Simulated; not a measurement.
# NaTl-type AcGa

Level of theory: DFT, PBEsol, scalar-relativistic, no spin polarisation; plane waves to 600 eV with PAW datasets, 8×8×8 k-mesh, Gaussian smearing of 0.05 eV; PAW files: the program's generated set soft_2.

```cif
data_structure
_symmetry_space_group_name_H-M 'P 1'
_symmetry_Int_Tables_number 1
_cell_length_a 5.4518
_cell_length_b 5.4518
_cell_length_c 5.4518
_cell_angle_alpha 60.000
_cell_angle_beta 60.000
_cell_angle_gamma 60.000
_cell_volume 114.58
loop_
_atom_site_label
_atom_site_type_symbol
_atom_site_fract_x
_atom_site_fract_y
_atom_site_fract_z
_atom_site_occupancy
Ac1 Ac 0.75000 0.75000 0.75000 1
Ac2 Ac 0.50000 0.50000 0.50000 1
Ga1 Ga 0.00000 0.00000 0.00000 1
Ga2 Ga 0.25000 0.25000 0.25000 1
```

This is a trial structure made by placing the elements on a prototype's sites, so it needn't be the stable form.

Which orbitals carry the states at the Fermi level, and how many states are there?

Within 0.1 eV of it: Ac 6d 63 %, Ga 4p 22 %, Ac 5f 9 % (shares among the projected shells; no valence p shell of Ac is among them). The density of states at the Fermi level is about 5.3 states/eV per cell, averaged over 0.3 eV.

Density of states (tetrahedra, averaged over 0.4 eV; states/eV per cell of 4 atoms; energy in eV from the Fermi level; projections on Löwdin-orthogonalised atomic orbitals, summed over sites):

| E | total | Ac 6d | Ac 5f | Ga 4p | Ga 4s | Ac 7s |
| --- | --- | --- | --- | --- | --- | --- |
| -6.45 | 1.5 | 0.2 | 0.1 | 0.1 | 0.9 | 0.2 |
| -6.05 | 2.2 | 0.6 | 0.1 | 0.2 | 1.2 | 0.1 |
| -5.65 | 1.3 | 0.4 | 0.1 | 0.1 | 0.6 | 0.0 |
| -5.25 | 2.0 | 0.5 | 0.1 | 0.2 | 1.0 | 0.1 |
| -4.85 | 0.8 | 0.2 | 0.1 | 0.1 | 0.4 | 0.0 |
| -4.45 | 0.5 | 0.1 | 0.0 | 0.1 | 0.3 | 0.0 |
| -4.05 | 0.2 | 0.0 | 0.0 | 0.0 | 0.1 | 0.0 |
| -3.65 | 0.1 | 0.0 | 0.0 | 0.0 | 0.1 | 0.0 |
| -3.25 | 0.0 | 0.0 | 0.0 | 0.0 | 0.0 | 0.0 |
| -2.85 | 0.0 | 0.0 | 0.0 | 0.0 | 0.0 | 0.0 |
| -2.45 | 3.4 | 1.2 | 0.1 | 1.5 | 0.0 | 0.4 |
| -2.05 | 4.2 | 1.7 | 0.2 | 1.8 | 0.1 | 0.2 |
| -1.65 | 2.1 | 0.8 | 0.2 | 1.0 | 0.0 | 0.1 |
| -1.25 | 1.3 | 0.5 | 0.1 | 0.5 | 0.1 | 0.1 |
| -0.85 | 2.0 | 0.8 | 0.1 | 0.5 | 0.2 | 0.2 |
| -0.45 | 3.7 | 2.0 | 0.3 | 0.8 | 0.2 | 0.3 |
| -0.05 | 5.5 | 3.4 | 0.5 | 1.2 | 0.1 | 0.2 |
| 0.35 | 4.6 | 2.6 | 0.5 | 1.0 | 0.2 | 0.1 |
| 0.75 | 3.8 | 2.1 | 0.5 | 0.7 | 0.2 | 0.2 |
| 1.15 | 2.3 | 1.3 | 0.3 | 0.3 | 0.2 | 0.1 |
| 1.55 | 4.9 | 2.8 | 0.9 | 0.6 | 0.3 | 0.1 |
| 1.95 | 4.1 | 2.2 | 1.0 | 0.6 | 0.1 | 0.1 |
| 2.35 | 4.7 | 1.6 | 1.8 | 0.8 | 0.2 | 0.2 |
| 2.75 | 4.8 | 1.3 | 2.3 | 0.8 | 0.2 | 0.1 |
| 3.15 | 5.9 | 1.2 | 3.4 | 0.9 | 0.1 | 0.1 |
| 3.55 | 7.1 | 1.2 | 4.4 | 1.1 | 0.1 | 0.1 |
| 3.95 | 7.5 | 1.2 | 5.0 | 1.0 | 0.1 | 0.0 |

These numbers lack spin–orbit coupling.

Time and hardware: the PBEsol single point behind this (4 atoms in its input) took 21 s on 4 threads (processor not recorded). The program was a development build.
